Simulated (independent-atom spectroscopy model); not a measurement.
**Simulated characterisation of LaCl₃**

Density 3.781 g/cm³ (from a DFT-relaxed cell); formula mass 245 g/mol; mass fractions La 56.6 %, Cl 43.4 %.

**X-ray fluorescence.** Calculated with the Sherman equation for a thick sample under monochromatic light: primary fluorescence only, ideal detector. Only a fixed set of main lines is modelled (Kα, Kβ; from Sc Lℓ, Lη, Lα, Lβ1-4,6,15, Lγ1-3; from Gd Mα and Mβ, which are rough), and Siegbahn partners within 80 eV are merged at their weighted mean. Lines under 1 keV or 0.3 % are left out.

Conditions: 12 keV photons, incidence 45°, take-off 45° from the surface.

```tsv
energy (keV)	assignment	relative intensity	depth (μm)
2.622	Cl Kα1,2	23.5	2.1
2.816	Cl Kβ1,3	2.2	2.4
4.121	La Lℓ	3.0	3.1
4.529	La Lη	1.5	3.8
4.649	La Lα1,2	100.0	4.0
5.042	La Lβ1	67.1	4.8
5.062	La Lβ4	11.3	4.8
5.143	La Lβ3	18.0	5.0
5.212	La Lβ6	1.1	5.1
5.384	La Lβ2,15	22.1	5.4
5.792	La Lγ1	9.1	3.9
6.069	La Lγ2,3	4.9	3.5
```

The depth is the 1/e sampling depth of each line in this geometry.

**Photoelectron survey.** Peak areas are calculated for a homogeneous solid (computed cross sections, dipole angular factors, TPP-2M paths, tabulated binding energies of the elements, no chemical shifts). The TPP-2M gap parameter is set to 0, which shortens the paths if the solid is an insulator. Listed are full shells bound by more than 14 eV, with kinetic energy above 150 eV and area above 1 % of the strongest (a doublet is listed only if both partners pass the cuts on binding and kinetic energy, and then whole if its stronger partner passes 1 %); Auger lines and the 2s levels of N, O and F are left out, and shallow levels are bands in real solids.

Conditions: photon energy 1486.7 eV, 54.7° between source and analyser.

```
binding energy (eV)  assignment  relative intensity
               16.8    La 5p3/2                 3.1
               18.0       Cl 3s                 3.7
               19.3    La 5p1/2                 1.6
               34.3       La 5s                 1.6
              102.5    La 4d5/2                24.7
              105.3    La 4d3/2                17.1
              196.0    La 4p3/2                17.7
              200.0    Cl 2p3/2                27.5
              202.0    Cl 2p1/2                14.1
              205.8    La 4p1/2                 8.5
              270.0       Cl 2s                29.9
              274.7       La 4s                 6.9
              836.0    La 3d5/2               100.0
              853.0    La 3d3/2                67.9
             1128.0    La 3p3/2                29.6
             1209.0    La 3p1/2                11.4
```

**Electron-excited X-ray lines.** Simulated for a thin foil from relativistic binary-encounter-Bethe cross sections with tabulated yields, Coster-Kronig feeding and branching; no absorption or detector response. Only a fixed set of main lines is modelled (Kα, Kβ; from Sc Lℓ, Lη, Lα, Lβ1-4,6,15, Lγ1-3; from Gd Mα and Mβ, which are rough), and Siegbahn partners within 80 eV are merged at their weighted mean. Lines under 0.5 % are left out.

Conditions: 120 keV beam, spectrum up to 20 keV.

```tsv
energy (keV)	assignment	relative intensity
2.622	Cl Kα1,2	100.0
2.816	Cl Kβ1,3	8.1
4.121	La Lℓ	1.2
4.649	La Lα1,2	31.3
5.042	La Lβ1	13.8
5.062	La Lβ4	2.1
5.143	La Lβ3	3.2
5.384	La Lβ2,15	5.1
5.792	La Lγ1	2.3
6.069	La Lγ2,3	1.3
```

**Electron mean free paths.** Calculated: TPP-2M for λ, Dirac partial waves of free atoms for elastic scattering, and the effective attenuation length L = λ(1 − 0.738 ω), ω being the single-scattering albedo. The TPP-2M gap parameter is set to 0, which shortens the paths if the solid is an insulator. Both formulas are extrapolated above 2 keV.

TPP-2M valence count per formula unit: 30; free-electron plasmon energy 19.6 eV.

```
energy (eV)  inelastic λ (nm)  elastic (nm)  transport (nm)  albedo  attenuation length (nm)
        200             0.707         0.556            1.72   0.292                    0.554
        300             0.902         0.681            2.44   0.270                    0.722
        434              1.15         0.820            3.55   0.246                    0.945
        700              1.63          1.05            5.97   0.214                     1.37
        951              2.05          1.25            8.67   0.191                     1.76
       1200              2.45          1.43            11.7   0.174                     2.14
       2000              3.67          1.95            23.0   0.138                     3.30
       5000              7.80          3.57            86.4   0.083                     7.32
```
